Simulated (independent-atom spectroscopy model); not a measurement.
Calculated: specular X-ray reflectivity by Parratt recursion with Névot-Croce roughness and Henke factors; no beam divergence or background; θ is the grazing angle of incidence, not 2θ. Photon energy 8047.8 eV (λ = 1.5406 Å).

Task: A film of ZrO₂ lies on SiO₂ (density 2.2 g/cm³, roughness 0.54 nm). What thickness, density and surface roughness give this curve?

| θ (°) | log₁₀ R |
| --- | --- |
| 0.1 | -0.01 |
| 0.15 | -0.02 |
| 0.2 | -0.03 |
| 0.25 | -0.11 |
| 0.3 | -0.26 |
| 0.35 | -0.61 |
| 0.4 | -1.30 |
| 0.45 | -2.27 |
| 0.5 | -1.96 |
| 0.55 | -1.83 |
| 0.6 | -1.97 |
| 0.65 | -2.34 |
| 0.7 | -2.96 |
| 0.75 | -3.25 |
| 0.8 | -2.89 |
| 0.85 | -2.76 |
| 0.9 | -2.85 |
| 0.95 | -3.12 |
| 1 | -3.62 |
| 1.05 | -4.02 |
| 1.1 | -3.70 |
| 1.15 | -3.49 |
| 1.2 | -3.49 |
| 1.25 | -3.67 |
| 1.3 | -4.04 |
| 1.35 | -4.54 |
| 1.4 | -4.46 |
| 1.45 | -4.17 |
| 1.5 | -4.08 |
| 1.55 | -4.17 |
| 1.6 | -4.43 |
| 1.65 | -4.86 |
| 1.7 | -5.11 |
| 1.75 | -4.85 |
| 1.8 | -4.67 |
| 1.85 | -4.67 |
| 1.9 | -4.83 |
| 1.95 | -5.15 |
| 2 | -5.55 |
| 2.05 | -5.53 |
| 2.1 | -5.30 |
| 2.15 | -5.21 |
| 2.2 | -5.28 |
| 2.25 | -5.49 |
| 2.3 | -5.85 |
| 2.35 | -6.09 |
| 2.4 | -5.95 |
| 2.45 | -5.79 |
| 2.5 | -5.78 |
| 2.55 | -5.91 |

Result: The curve was made with thickness 13.3 nm, density 4.88 g/cm³ and roughness 0.46 nm. In a fit the fringe spacing fixes the thickness, the fringe contrast, and the critical angle where the film's is the higher one, the density, and the decay at high angle the roughness. Three successive clear minima on this grid, from 1.7° to 2.35°, give λ/(2Δsin θ) ≈ 14 nm without a refraction correction.
